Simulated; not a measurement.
Geometry optimisation: input, command and trajectory.

```yaml
crystal:
  lattice:
    - [2.3311701509, 1.3459017142, 4.3039942241]
    - [-2.3311701509, 1.3459017142, 4.3039942241]
    - [0.0, -2.6918034282, 4.3039942241]
  atoms:
    - { symbol: Al, position: [0.85355, 0.85355, 0.85355] }
    - { symbol: Al, position: [0.14645, 0.14645, 0.14645] }
    - { symbol: B, position: [0.64458, 0.64458, 0.64458] }
    - { symbol: B, position: [0.35542, 0.35542, 0.35542] }
    - { symbol: O, position: [0.7786, 0.04915, 0.4377] }
    - { symbol: O, position: [0.04915, 0.4377, 0.7786] }
    - { symbol: O, position: [0.4377, 0.7786, 0.04915] }
    - { symbol: O, position: [0.2214, 0.95085, 0.5623] }
    - { symbol: O, position: [0.95085, 0.5623, 0.2214] }
    - { symbol: O, position: [0.5623, 0.2214, 0.95085] }
basis:
  ecutwfc: 420
kpoints:
  mp_grid: { grid: [6, 6, 6] }
hamiltonian:
  xc: pbe
scf:
  occupations: { method: gaussian, width: 0.1 }
  lower_state_search: "off"
output:
  forces: true
  stress: true
  eigenvalues: true
relax:
  adjacent_minimum: "off"
  f_tol: 0.04
  max_steps: 70
  cell: { stress_tol: 0.4 }
```

```bash
dft run input.yaml --threads 1 --pin off --max-ram 2560MiB --backend cpu --events-out ev --progress --plain --runs-dir out
```

Theory: DFT PBE, scalar-relativistic, plane waves, PAW.

Of 23 frames 10 are shown, positions in Å and forces in eV/Å; the SCF threshold varies from step to step. Steps run on the plane waves of an earlier cell, with a Pulay correction in the pressure. The basis is chosen afresh for the last frame, the zero of the energies, and at times for earlier ones too; energy and pressure can step there, also at an unchanged geometry. Here that happened at steps 13 (-17 meV/atom, 2.4 GPa), 17 (-7 meV/atom, 0.5 GPa), 21 (-3 meV/atom, 0.1 GPa); frames between the last choice of the basis and such a step carry an error that grows, as the cell changes, to that size. The end is built of layers, and without a dispersion correction their distances are poorly fixed.

```xyz
10
Lattice="2.3312 1.3459 4.3040 -2.3312 1.3459 4.3040 0.0000 -2.6918 4.3040" Properties=species:S:1:pos:R:3:forces:R:3 pbc="T T T" step=1 free_energy_over_end_meV_per_atom=1010.39 pressure_GPa=-3.69
Al    0.0000    0.0000   11.0210    0.0000    0.0000   -2.1808
Al    0.0000    0.0000    1.8910    0.0000    0.0000    2.1808
B     0.0000    0.0000    8.3228    0.0000    0.0000   -0.5116
B     0.0000    0.0000    4.5892    0.0000    0.0000    0.5116
O     1.7005   -0.0641    5.4465   -3.8717   -2.5436   -4.2438
O    -0.9058   -1.4406    5.4465   -0.2669    4.6248   -4.2438
O    -0.7947    1.5047    5.4465    4.1386   -2.0812   -4.2438
O    -1.7005    0.0641    7.4655    3.8717    2.5436    4.2438
O     0.9058    1.4406    7.4655    0.2669   -4.6248    4.2438
O     0.7947   -1.5047    7.4655   -4.1386    2.0812    4.2438
10
Lattice="2.1945 1.2670 4.0620 -2.1945 1.2670 4.0620 0.0000 -2.5340 4.0620" Properties=species:S:1:pos:R:3:forces:R:3 pbc="T T T" step=3 free_energy_over_end_meV_per_atom=506.97 pressure_GPa=26.07
Al    0.0000    0.0000   10.4305    0.0000    0.0000   -0.3554
Al    0.0000    0.0000    1.7555    0.0000    0.0000    0.3554
B     0.0000    0.0000    7.8241    0.0000    0.0000   -1.5054
B     0.0000    0.0000    4.3619    0.0000    0.0000    1.5054
O     1.3639   -0.1341    4.9920    1.3522    0.5455    1.1659
O    -0.7981   -1.1141    4.9920   -0.2037   -1.4438    1.1659
O    -0.5658    1.2482    4.9920   -1.1485    0.8983    1.1659
O    -1.3639    0.1341    7.1940   -1.3522   -0.5455   -1.1659
O     0.7981    1.1141    7.1940    0.2037    1.4438   -1.1659
O     0.5658   -1.2482    7.1940    1.1485   -0.8983   -1.1659
10
Lattice="2.2417 1.2942 4.3657 -2.2417 1.2942 4.3657 0.0000 -2.5885 4.3657" Properties=species:S:1:pos:R:3:forces:R:3 pbc="T T T" step=6 free_energy_over_end_meV_per_atom=164.52 pressure_GPa=9.31
Al    0.0000    0.0000   11.0201    0.0000    0.0000    0.0992
Al    0.0000    0.0000    2.0771    0.0000    0.0000   -0.0992
B     0.0000    0.0000    7.9001    0.0000    0.0000   -1.6877
B     0.0000    0.0000    5.1972    0.0000    0.0000    1.6877
O     1.4049   -0.0564    5.4278   -0.4662    0.4766    1.0980
O    -0.7513   -1.1885    5.4278    0.6458    0.1655    1.0980
O    -0.6537    1.2449    5.4278   -0.1796   -0.6420    1.0980
O    -1.4049    0.0564    7.6694    0.4662   -0.4766   -1.0980
O     0.7513    1.1885    7.6694   -0.6458   -0.1655   -1.0980
O     0.6537   -1.2449    7.6694    0.1796    0.6420   -1.0980
10
Lattice="2.2865 1.3201 4.6691 -2.2865 1.3201 4.6691 0.0000 -2.6403 4.6691" Properties=species:S:1:pos:R:3:forces:R:3 pbc="T T T" step=8 free_energy_over_end_meV_per_atom=36.50 pressure_GPa=2.92
Al    0.0000    0.0000   11.7149    0.0000    0.0000    0.0579
Al    0.0000    0.0000    2.2925    0.0000    0.0000   -0.0579
B     0.0000    0.0000    8.1858    0.0000    0.0000   -0.0944
B     0.0000    0.0000    5.8217    0.0000    0.0000    0.0944
O     1.3960   -0.0188    5.9331    0.2496    0.0962    0.1669
O    -0.7143   -1.1996    5.9331   -0.0415   -0.2642    0.1669
O    -0.6817    1.2184    5.9331   -0.2081    0.1680    0.1669
O    -1.3960    0.0188    8.0743   -0.2496   -0.0962   -0.1669
O     0.7143    1.1996    8.0743    0.0415    0.2642   -0.1669
O     0.6817   -1.2184    8.0743    0.2081   -0.1680   -0.1669
10
Lattice="2.2907 1.3225 4.8305 -2.2907 1.3225 4.8305 0.0000 -2.6451 4.8305" Properties=species:S:1:pos:R:3:forces:R:3 pbc="T T T" step=11 free_energy_over_end_meV_per_atom=31.47 pressure_GPa=0.08
Al    0.0000    0.0000   12.1111    0.0000    0.0000    0.0008
Al    0.0000    0.0000    2.3803    0.0000    0.0000   -0.0008
B     0.0000    0.0000    8.4167    0.0000    0.0000   -0.0236
B     0.0000    0.0000    6.0747    0.0000    0.0000    0.0236
O     1.4011   -0.0107    6.1817    0.0209    0.0067   -0.0650
O    -0.7098   -1.2080    6.1817   -0.0046   -0.0214   -0.0650
O    -0.6913    1.2187    6.1817   -0.0162    0.0147   -0.0650
O    -1.4011    0.0107    8.3098   -0.0209   -0.0067    0.0650
O     0.7098    1.2080    8.3098    0.0046    0.0214    0.0650
O     0.6913   -1.2187    8.3098    0.0162   -0.0147    0.0650
10
Lattice="2.2896 1.3219 4.8295 -2.2896 1.3219 4.8295 0.0000 -2.6438 4.8295" Properties=species:S:1:pos:R:3:forces:R:3 pbc="T T T" step=13 free_energy_over_end_meV_per_atom=14.78 pressure_GPa=2.35
Al    0.0000    0.0000   12.1106    0.0000    0.0000   -0.0102
Al    0.0000    0.0000    2.3780    0.0000    0.0000    0.0102
B     0.0000    0.0000    8.4167    0.0000    0.0000   -0.0078
B     0.0000    0.0000    6.0719    0.0000    0.0000    0.0078
O     1.4018   -0.0104    6.1768   -0.0113    0.0000   -0.0101
O    -0.7099   -1.2088    6.1768    0.0056    0.0098   -0.0101
O    -0.6919    1.2192    6.1768    0.0057   -0.0098   -0.0101
O    -1.4018    0.0104    8.3118    0.0113    0.0000    0.0101
O     0.7099    1.2088    8.3118   -0.0056   -0.0098    0.0101
O     0.6919   -1.2192    8.3118   -0.0057    0.0098    0.0101
10
Lattice="2.2911 1.3227 5.1641 -2.2911 1.3227 5.1641 0.0000 -2.6455 5.1641" Properties=species:S:1:pos:R:3:forces:R:3 pbc="T T T" step=16 free_energy_over_end_meV_per_atom=10.02 pressure_GPa=-0.07
Al    0.0000    0.0000   12.9314    0.0000    0.0000    0.0023
Al    0.0000    0.0000    2.5610    0.0000    0.0000   -0.0023
B     0.0000    0.0000    8.9196    0.0000    0.0000    0.0096
B     0.0000    0.0000    6.5728    0.0000    0.0000   -0.0096
O     1.4025   -0.0060    6.6710   -0.0241   -0.0071    0.0174
O    -0.7065   -1.2116    6.6710    0.0059    0.0244    0.0174
O    -0.6960    1.2176    6.6710    0.0182   -0.0173    0.0174
O    -1.4025    0.0060    8.8214    0.0241    0.0071   -0.0174
O     0.7065    1.2116    8.8214   -0.0059   -0.0244   -0.0174
O     0.6960   -1.2176    8.8214   -0.0182    0.0173   -0.0174
10
Lattice="2.2913 1.3229 5.2897 -2.2913 1.3229 5.2897 0.0000 -2.6458 5.2897" Properties=species:S:1:pos:R:3:forces:R:3 pbc="T T T" step=18 free_energy_over_end_meV_per_atom=2.67 pressure_GPa=0.12
Al    0.0000    0.0000   13.2405    0.0000    0.0000    0.0105
Al    0.0000    0.0000    2.6286    0.0000    0.0000   -0.0105
B     0.0000    0.0000    9.1092    0.0000    0.0000   -0.0289
B     0.0000    0.0000    6.7599    0.0000    0.0000    0.0289
O     1.4017   -0.0054    6.8590    0.0081   -0.0006   -0.0025
O    -0.7055   -1.2112    6.8590   -0.0046   -0.0067   -0.0025
O    -0.6962    1.2166    6.8590   -0.0036    0.0073   -0.0025
O    -1.4017    0.0054    9.0101   -0.0081    0.0006    0.0025
O     0.7055    1.2112    9.0101    0.0046    0.0067    0.0025
O     0.6962   -1.2166    9.0101    0.0036   -0.0073    0.0025
10
Lattice="2.2913 1.3229 5.3364 -2.2913 1.3229 5.3364 0.0000 -2.6457 5.3364" Properties=species:S:1:pos:R:3:forces:R:3 pbc="T T T" step=21 free_energy_over_end_meV_per_atom=0.56 pressure_GPa=0.21
Al    0.0000    0.0000   13.3577    0.0000    0.0000    0.0018
Al    0.0000    0.0000    2.6514    0.0000    0.0000   -0.0018
B     0.0000    0.0000    9.1771    0.0000    0.0000    0.0017
B     0.0000    0.0000    6.8320    0.0000    0.0000   -0.0017
O     1.4020   -0.0053    6.9292   -0.0076   -0.0009   -0.0056
O    -0.7056   -1.2116    6.9292    0.0030    0.0070   -0.0056
O    -0.6965    1.2168    6.9292    0.0046   -0.0061   -0.0056
O    -1.4020    0.0053    9.0799    0.0076    0.0009    0.0056
O     0.7056    1.2116    9.0799   -0.0030   -0.0070    0.0056
O     0.6965   -1.2168    9.0799   -0.0046    0.0061    0.0056
10
Lattice="2.2911 1.3228 5.4316 -2.2911 1.3228 5.4316 0.0000 -2.6456 5.4316" Properties=species:S:1:pos:R:3:forces:R:3 pbc="T T T" step=23 free_energy_over_end_meV_per_atom=0.00 pressure_GPa=0.12
Al    0.0000    0.0000   13.5939    0.0000    0.0000    0.0007
Al    0.0000    0.0000    2.7010    0.0000    0.0000   -0.0007
B     0.0000    0.0000    9.3204    0.0000    0.0000   -0.0068
B     0.0000    0.0000    6.9745    0.0000    0.0000    0.0068
O     1.4017   -0.0047    7.0713    0.0030   -0.0007   -0.0005
O    -0.7049   -1.2116    7.0713   -0.0021   -0.0022   -0.0005
O    -0.6968    1.2163    7.0713   -0.0009    0.0030   -0.0005
O    -1.4017    0.0047    9.2236   -0.0030    0.0007    0.0005
O     0.7049    1.2116    9.2236    0.0021    0.0022    0.0005
O     0.6968   -1.2163    9.2236    0.0009   -0.0030    0.0005
```

The start puts this composition into another compound's structure type, which needn't suit it. At the end the space group is R-3 (tolerance 0.05 Å).

The run took 2.6 min on 1 thread of Arm Neoverse V2, with other jobs on the host, peak memory 0.45 GiB.

